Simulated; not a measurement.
In DFT-PBEsol with PAW potentials, WO₃ in the monoclinic phase (P2_1/c; W on 4e, O on 4e, O on 4e, O on 4e) relaxes to a = 3.859 Å, b = 7.673 Å, c = 7.477 Å, β = 90.0°. Against the elements it lies at -2155 meV/atom, with no fitted shifts.

The Kohn–Sham gap is 1.40 eV (indirect). HSE06 on the same cell gives 2.63 eV. Gap from PBEsol with spin–orbit coupling: 1.33 eV. Electrons at the band edge weigh 0.22, 0.28, 29 mₑ (principal values).

The first step of the workflow began from a Materials Project structure, measured or hypothetical; the Crystallography Open Database files this formula in space group No. 14, but the cells were not matched. Its standing as an ambient phase is unchecked. The PBEsol relaxation kept the symmetry of its start; whether a distortion lowers the energy is not shown. No spin polarisation was allowed. No Hubbard U is applied. The references are the lowest solids computed at this level, not always the standard phases (solids in place of the gases). Scalar-relativistic: spin–orbit coupling is off unless named, which matters more the heavier the elements.

Potentials: the later of the program's two PAW sets.
